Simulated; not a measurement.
# Te₂Pb₃Se and its competing phases

Level of theory: DFT PBE, scalar-relativistic, plane waves, PAW. Settings: cutoff 420 eV, Γ-centred meshes spaced at most about 0.3 Å⁻¹ (2π included), Gaussian smearing. No spin polarisation.

Energies over the elements count from the elements' standard structures at the same level, with no fitted energy shifts.

All energies are static (0 K, no zero-point motion). These runs have no spin–orbit coupling, which can matter for Pb and Te. The reference forms of Se and Te are held partly by dispersion forces, which this level lacks.

The competitors are the elements and 6 reference phases of this chemical system (from databases or known types: PbSe, Te3Se, TePb, TePb2Se, TeSe, TeSe2), relaxed at the same level; other known phases may be missing.

The candidate was reached from: Te and Se ordered on rock salt sites.

Space group P-3m1 (No. 164). a = 4.560 Å, b = 4.560 Å, c = 11.172 Å, α = 90.00°, β = 90.00°, γ = 120.00°
```tsv
atom	site	symmetry	x	y	z
Te	2d	3m.	0.3333	0.6667	0.6734
Pb	2d	3m.	0.6667	0.3333	0.8473
Pb	1b	-3m.	0.0000	0.0000	0.5000
Se	1a	-3m.	0.0000	0.0000	0.0000
```

Question: Where does it stand against these competitors?

Answer: Not stable. Its formation energy is -0.454 eV/atom. The lowest competing mixture at this composition is this:

```json
{"phase": "PbSe", "space group": "Fm-3m (No. 225)", "source": "Materials Project", "share of atoms": "0.3333", "ΔE_f (eV/atom)": "-0.565"}
{"phase": "TePb", "space group": "Fm-3m (No. 225)", "source": "textbook type", "share of atoms": "0.6667", "ΔE_f (eV/atom)": "-0.408"}
```

The mixture lies at -0.460 eV/atom, and the candidate lies 6 meV/atom above it (7 meV/atom from unrounded values). The candidate matches no cell in the subsets of the Crystallography Open Database and the Materials Project at hand. That margin is within the range where metastable phases are often made. Checks: no imaginary mode on a 2×2×1 q mesh.
